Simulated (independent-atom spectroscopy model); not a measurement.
**Data sheet for CdB₂H₈ from an independent-atom model**

Density 2.223 g/cm³ (from a DFT-relaxed cell); formula mass 142 g/mol; mass fractions Cd 79.1 %, B 15.2 %, H 5.7 %.

**Photon attenuation.** Computed as the mass-weighted sum of elemental attenuation coefficients from the Elam tables.

```csv
hν (keV),μ/ρ (cm²/g),half-value layer (mm),photo (%),coherent (%),incoherent (%)
2.14,1006,0.00310,99.4,0.6,0.0
17.48,21.91,0.142,94.4,5.1,0.5
20.8,13.72,0.227,92.7,6.5,0.8
40,14.11,0.221,96.6,2.4,0.9
59.54,4.870,0.640,93.5,3.7,2.7
80,2.216,1.41,89.1,5.0,5.9
140.5,0.5499,5.67,70.8,7.4,21.8
150,0.4764,6.54,67.6,7.6,24.8
270,0.1721,18.1,34.6,7.0,58.3
661.7,0.07919,39.4,7.3,2.7,90.0
```

**Photoelectron survey.** Simulated survey. Each area is atoms × Dirac-Hartree-Slater cross section × dipole angular factor (unpolarised light) × TPP-2M mean free path, with flat transmission and tabulated elemental binding energies, so there are no chemical shifts. The TPP-2M gap parameter is set to 0, which shortens the paths if the solid is an insulator. Listed are full shells bound by more than 14 eV, with kinetic energy above 150 eV and area above 1 % of the strongest (a doublet is listed only if both partners pass the cuts on binding and kinetic energy, and then whole if its stronger partner passes 1 %); Auger lines and the 2s levels of N, O and F are left out, and shallow levels are bands in real solids.

Conditions: photon energy 1486.7 eV, 54.7° between source and analyser.

```csv
binding energy (eV),assignment,relative intensity
63.9,Cd 4p,23.7
109.8,Cd 4s,7.1
188.0,B 1s,9.5
405.2,Cd 3d5/2,100.0
411.9,Cd 3d3/2,68.8
618.4,Cd 3p3/2,61.7
652.6,Cd 3p1/2,29.7
772.0,Cd 3s,19.4
```

**Core-loss edges.** Calculated core-loss signals from Born partial cross sections, each subshell integrated from its own tabulated edge; fine structure, white lines and giant resonances are missing. Listed are K, p, d and f edges from 35 to 3200 eV; where a pair is split by more than 0.35 of the window only the lower edge is given, and overlap of windows is ignored.

Conditions: 80 keV beam, collection semi-angle 10 mrad, window 50 eV.

```tsv
edge (eV)	assignment	relative intensity	cross section (b)
64	Cd N2,3	100.0	34500
188	B K	54.1	9320
405	Cd M4,5	11.0	3790
618	Cd M3	1.3	436
```

**X-ray fluorescence.** Simulated primary fluorescence of a thick homogeneous sample (Sherman equation, xraylib cascade cross sections); no secondary enhancement or detector response. Only a fixed set of main lines is modelled (Kα, Kβ; from Sc Lℓ, Lη, Lα, Lβ1-4,6,15, Lγ1-3; from Gd Mα and Mβ, which are rough), and Siegbahn partners within 80 eV are merged at their weighted mean. Lines under 1 keV or 0.3 % are left out.

Conditions: 8.048 keV photons, incidence 30°, take-off 60° from the surface.

```csv
energy (keV),assignment,relative intensity,depth (μm)
2.767,Cd Lℓ,3.1,4.7
2.957,Cd Lη,1.2,5.2
3.133,"Cd Lα1,2",100.0,5.6
3.317,Cd Lβ1,47.7,6.1
3.389,"Cd Lβ3,4",14.2,6.2
3.430,Cd Lβ6,0.82,6.3
3.528,"Cd Lβ2,15",11.8,6.6
3.718,Cd Lγ1,2.8,3.5
3.951,"Cd Lγ2,3",1.3,3.1
```

The depth is the 1/e sampling depth of each line in this geometry.
